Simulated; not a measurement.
All numbers below come from DFT PBE, scalar-relativistic, plane waves, PAW.

Cutoff 420 eV; k points 12×12×8 on the computed 3-atom cell (Γ-centred); Gaussian smearing, width 0.10 eV; no spin polarisation.

```
In W
1.0
     3.68740   -2.13531    0.00000
     3.68740    2.13531    0.00000
    -0.01579    0.00000    5.17389
In W
2 1
Direct
  0.66679 0.66679 0.77289
  0.33321 0.33321 0.22711
  0.00000 0.00000 0.50000
```

Question: Is this geometry at equilibrium? Which atom feels the largest force?

Answer: It isn't. Atom 1 (In) feels (0.00, 0.00, 0.20) eV/Å, 0.202 eV/Å in size, and symmetry-related atoms feel the same size.

Question: Give all forces and the stress.

Answer:
| atom | Fx | Fy | Fz |
| --- | --- | --- | --- |
| In1 | -0.001 | 0.000 | 0.202 |
| In2 | 0.001 | 0.000 | -0.202 |
| W3 | 0.000 | 0.000 | 0.000 |
Stress (GPa, compression positive):
```
-4.61  0.00 -0.01
 0.00 -4.57  0.00
-0.01  0.00 -4.00
```

Spin–orbit coupling is left out, which can shift energies with elements as heavy as these.

The PBE single point behind this (3 atoms in its input) took 14 s of wall time on one thread (processor not recorded). The program was a development build.
